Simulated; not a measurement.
One crystal and one scan (frozen-phonon scan) at two levels, PBE (plane waves to 420 eV, PAW, scalar-relativistic) and PBEsol (plane waves to 420 eV, PAW, scalar-relativistic), each from its own relaxed cell and on its own mesh. The cell shown is that of PBE.

TiC (rock salt)

```xyz
4
Lattice="0.0000 4.3329 4.3329 2.1665 2.1665 4.3329 2.1665 2.1665 0.0000" Properties=species:S:1:pos:R:3 pbc="T T T"
Ti     0.0000     0.0000     0.0000
Ti     2.1665     4.3329     2.1665
C      2.1665     2.1665     2.1665
C      2.1665     4.3329     4.3329
```

A phonon eigenvector at X = (0.5, 0.5, 0.0) is frozen into this cell: atom i moves by Q times the vector below, so Q is the largest atomic displacement, in Å. The cell is held. It is one choice among 2 degenerate patterns. (q is in reciprocal vectors of the primitive cell; the cell shown is doubled to hold the pattern.)

```tsv
atom	x	y	z
Ti1	0.000	-1.000	0.000
Ti2	0.000	1.000	0.000
C3	0.000	0.155	0.000
C4	0.000	-0.155	0.000
```

The relaxation of TiC began in Pnma and ended in this group. TiC is run without spin polarisation. TiC was relaxed with its symmetry unable to fall. With partly filled bands, energies and forces of such displacements shift with the k mesh and the smearing. Percentages come from the unrounded values.

Results of PBE:

* **Lattice constant a (Å)**: 4.333
* **Harmonic wavenumber from the curvature (finite differences) (cm⁻¹ (negative: imaginary))**: 285
* **Shape of the curve**: a single well with its minimum at or next to zero displacement

Question: What does PBEsol give for the same quantities?

Answer: 
| quantity | PBEsol | PBE − PBEsol |
|---|---|---|
| Lattice constant a (Å) | 4.293 | +0.040 (+0.9 %) |
| Harmonic wavenumber from the curvature (finite differences) (cm⁻¹ (negative: imaginary)) | 296 | -11 (-4 %) |

PBE gives the higher value for: lattice constant a. PBE gives the lower value for: harmonic wavenumber from the curvature. Both give the same shape of the curve: a single well with its minimum at or next to zero displacement.

(For displaced atoms, the force is minus the slope of the energy, and its curvature is a force constant, which sets phonon frequencies.)
